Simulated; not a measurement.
Total density of states per atom from r²SCAN+D4 (plane waves, PAW), in 0.25 eV bins, energy from the Fermi level:

```json
[
 {"E (eV)": "-5.20", "states/eV/atom": "0.00"},
 {"E (eV)": "-4.95", "states/eV/atom": "0.02"},
 {"E (eV)": "-4.70", "states/eV/atom": "0.04"},
 {"E (eV)": "-4.45", "states/eV/atom": "0.06"},
 {"E (eV)": "-4.20", "states/eV/atom": "0.08"},
 {"E (eV)": "-3.95", "states/eV/atom": "0.10"},
 {"E (eV)": "-3.70", "states/eV/atom": "0.11"},
 {"E (eV)": "-3.45", "states/eV/atom": "0.13"},
 {"E (eV)": "-3.20", "states/eV/atom": "0.15"},
 {"E (eV)": "-2.95", "states/eV/atom": "0.18"},
 {"E (eV)": "-2.70", "states/eV/atom": "0.22"},
 {"E (eV)": "-2.45", "states/eV/atom": "0.30"},
 {"E (eV)": "-2.20", "states/eV/atom": "0.44"},
 {"E (eV)": "-1.95", "states/eV/atom": "0.53"},
 {"E (eV)": "-1.70", "states/eV/atom": "0.53"},
 {"E (eV)": "-1.45", "states/eV/atom": "0.60"},
 {"E (eV)": "-1.20", "states/eV/atom": "0.71"},
 {"E (eV)": "-0.95", "states/eV/atom": "1.12"},
 {"E (eV)": "-0.70", "states/eV/atom": "15.6"},
 {"E (eV)": "-0.45", "states/eV/atom": "12.7"},
 {"E (eV)": "-0.20", "states/eV/atom": "1.76"},
 {"E (eV)": "0.05", "states/eV/atom": "1.65"},
 {"E (eV)": "0.30", "states/eV/atom": "1.06"},
 {"E (eV)": "0.55", "states/eV/atom": "0.99"},
 {"E (eV)": "0.80", "states/eV/atom": "1.20"},
 {"E (eV)": "1.05", "states/eV/atom": "1.55"},
 {"E (eV)": "1.30", "states/eV/atom": "1.42"},
 {"E (eV)": "1.55", "states/eV/atom": "1.61"},
 {"E (eV)": "1.80", "states/eV/atom": "1.99"},
 {"E (eV)": "2.05", "states/eV/atom": "1.88"},
 {"E (eV)": "2.30", "states/eV/atom": "1.09"},
 {"E (eV)": "2.55", "states/eV/atom": "1.22"},
 {"E (eV)": "2.80", "states/eV/atom": "1.80"},
 {"E (eV)": "3.05", "states/eV/atom": "1.51"},
 {"E (eV)": "3.30", "states/eV/atom": "1.35"},
 {"E (eV)": "3.55", "states/eV/atom": "1.51"},
 {"E (eV)": "3.80", "states/eV/atom": "1.23"},
 {"E (eV)": "4.05", "states/eV/atom": "1.04"},
 {"E (eV)": "4.30", "states/eV/atom": "1.22"},
 {"E (eV)": "4.55", "states/eV/atom": "1.51"}
]
```

**Question.** Which of these materials gives this?
(A) Eu, hcp (Mg type)
(B) S, P2/c (Pearson symbol mP32)
(C) Cr, bcc (W type)
(D) Y, hcp (Mg type)

**Answer.** A, Eu, hcp (Mg type). Within 0.5 eV of the Fermi level: Eu 4f 69 %, Eu 5d 24 %. Projections are on Löwdin-orthogonalised atomic valence shells; empty p or d shells of many metals are not among them.

Space group P6_3/mmc (hcp (Mg type)). The first step of the workflow began from a Materials Project structure, measured or hypothetical; the Crystallography Open Database copy checked does not list it. It is not the phase usual at ambient conditions (space group No. 229). Symmetry was held in the r²SCAN+D4 relaxation; its stability against distortions is not shown here. Magnetic state: ferromagnetic, the only order run, not a proven ground state. Caveat: open 4f shells can settle in a state that is not the lowest. Other orbital occupations within this spin state were not tried. No Hubbard U is applied. The pairwise dispersion correction was not fitted to metals. Scalar-relativistic: spin–orbit coupling is off unless named, which matters more the heavier the elements.

Potentials: the later of the program's two PAW sets.
